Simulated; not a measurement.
Input:

VO2:
```yaml
crystal:
  lattice:
    - [4.58380, 0.00000, 0.00000]
    - [0.00000, 4.58380, 0.00000]
    - [0.00000, 0.00000, 2.83810]
  atoms:
    - { symbol: O, position: [0.30005, 0.30005, 0.00000], spin: -0.1 }
    - { symbol: O, position: [0.19995, 0.80005, 0.50000], spin: -0.1 }
    - { symbol: O, position: [0.69995, 0.69995, 0.00000], spin: -0.1 }
    - { symbol: O, position: [0.80005, 0.19995, 0.50000], spin: -0.1 }
    - { symbol: V, position: [0.00000, 0.00000, 0.00000], spin: 1.1 }
    - { symbol: V, position: [0.50000, 0.50000, 0.50000], spin: 1.1 }
```

This is the PBE-relaxed structure.

Question: All from PBE (plane waves, PAW), unless another level is named. Predict the electronic character.

Answer: metallic (no gap).

Question: What about the density of states at the Fermi level?

Answer: 0.50 states/eV per atom (mean over ±0.08 eV).

Question: What about the formation energy from the elements (no fitted shifts)?

Answer: -2.33 eV/atom.

Space group P4_2/mnm (rutile). This is a known high-temperature phase of the composition, computed here at zero pressure and temperature. The cell was relaxed with PBE under the symmetry of its start; whether a distortion lowers the energy is not shown. The final state is ferromagnetic, chosen from 5 collinear starts compared on coarse meshes (ties went to the first, and starts can fall back to one state), not a proven ground state. No Hubbard U is applied. The compound may be a true metal, but semilocal functionals without U, or a wrong spin order, can also close a gap. The references are the lowest solids computed at this level, not always the standard phases (solids in place of the gases).

Potentials: the later of the program's two PAW sets.
